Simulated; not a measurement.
Is this Hf2SnO6 stable against decomposition?

These are results of an electronic-structure code, DFT PBE, scalar-relativistic, plane waves, PAW, not measurements. All cells share a 420 eV cutoff and Γ-centred k meshes spaced at most about 0.3 Å⁻¹ (2π included). No spin polarisation.

Formation energies are uncorrected and refer to the elements' standard structures at the same level (O₂ as a molecule). The references include grey tin.

All energies are static (0 K, no zero-point motion). Spin–orbit coupling, which can matter for Hf, is left out.

The competitors are the elements and 11 reference phases of this chemical system (from databases or known types, among them Hf3Sn, Hf5Sn3, Hf5Sn4, HfO2, HfSn, HfSn2, Sn2O, Sn3O), relaxed at the same level; other known phases may be missing.

The candidate was reached from: Hf and Sn ordered on fluorite sites.

```cif
data_structure
_symmetry_space_group_name_H-M 'P-3m1'
_symmetry_Int_Tables_number 164
_cell_length_a 3.5789
_cell_length_b 3.5789
_cell_length_c 9.0488
_cell_angle_alpha 90.000
_cell_angle_beta 90.000
_cell_angle_gamma 120.000
_cell_volume 100.38
loop_
_atom_site_label
_atom_site_type_symbol
_atom_site_symmetry_multiplicity
_atom_site_Wyckoff_symbol
_atom_site_fract_x
_atom_site_fract_y
_atom_site_fract_z
_atom_site_occupancy
Hf1 Hf 2 d 0.33333 0.66667 0.33592 1
Sn1 Sn 1 a 0.00000 0.00000 0.00000 1
O1 O 2 d 0.33333 0.66667 0.58078 1
O2 O 2 d 0.66667 0.33333 0.91432 1
O3 O 2 c 0.00000 0.00000 0.25228 1
```

Question: Into what would it decompose?

Answer: Its formation energy is -2.694 eV/atom. The lowest competing mixture at this composition is this:

| phase | space group | source | share of atoms | ΔE_f (eV/atom) |
| --- | --- | --- | --- | --- |
| HfO2 | P2_1/c (No. 14) | Materials Project | 0.6667 | -3.461 |
| SnO2 | P4_2/mnm (No. 136) | Materials Project | 0.3333 | -1.612 |

The mixture lies at -2.845 eV/atom, and the candidate lies 151 meV/atom above it (150 meV/atom from unrounded values). The candidate matches no cell in the subsets of the Crystallography Open Database and the Materials Project at hand. It is metastable at best. Whether it is a true minimum wasn't tested by phonons.
